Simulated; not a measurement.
A starting guess for Ti3IrC2:

```
CELL_PARAMETERS angstrom
      3.04202     0.00000     0.00000
     -1.52101     2.63447     0.00000
      0.00000     0.00000    17.53440
ATOMIC_POSITIONS crystal
  Ti 0.66667 0.33333 0.36492
  Ti 0.33333 0.66667 0.63508
  Ti 0.33333 0.66667 0.86492
  Ti 0.66667 0.33333 0.13508
  Ti 0.00000 0.00000 0.50000
  Ti 0.00000 0.00000 0.00000
  Ir 0.00000 0.00000 0.75000
  Ir 0.00000 0.00000 0.25000
  C  0.33333 0.66667 0.42751
  C  0.66667 0.33333 0.57249
  C  0.66667 0.33333 0.92751
  C  0.33333 0.66667 0.07249
```

What pressure and largest force component does r²SCAN in a plane-wave PAW code find here?

4.2 GPa and 0.21 eV/Å.

Cell and atoms are relaxed under the start's symmetry. What changes?

The volume grows by 1.4 % and the energy changes by -16 meV/atom; space group P6_3/mmc. Structure at the end of this first relaxation, on a coarse k-mesh:
```
CELL_PARAMETERS angstrom
      3.00543     0.00000     0.00000
     -1.50272     2.60278     0.00000
      0.00000     0.00000    18.22037
ATOMIC_POSITIONS crystal
  Ti 0.66667 0.33333 0.36576
  Ti 0.33333 0.66667 0.63424
  Ti 0.33333 0.66667 0.86576
  Ti 0.66667 0.33333 0.13424
  Ti 0.00000 0.00000 0.50000
  Ti 0.00000 0.00000 0.00000
  Ir 0.00000 0.00000 0.75000
  Ir 0.00000 0.00000 0.25000
  C  0.33333 0.66667 0.42873
  C  0.66667 0.33333 0.57127
  C  0.66667 0.33333 0.92873
  C  0.33333 0.66667 0.07127
```

The start of the workflow was typed in or built on a structure type; neither database checked (COD, Materials Project) lists it. Its standing as an ambient phase is unchecked. The r²SCAN relaxation kept the symmetry of its start; whether a distortion lowers the energy is not shown. No spin polarisation was allowed. Spin–orbit coupling is left out wherever it is not named.

Potentials: the earlier of the program's two PAW sets. The files were generated under PBE; for other functionals the program regenerates the frozen cores, and for LDA and PBEsol the local potential too.
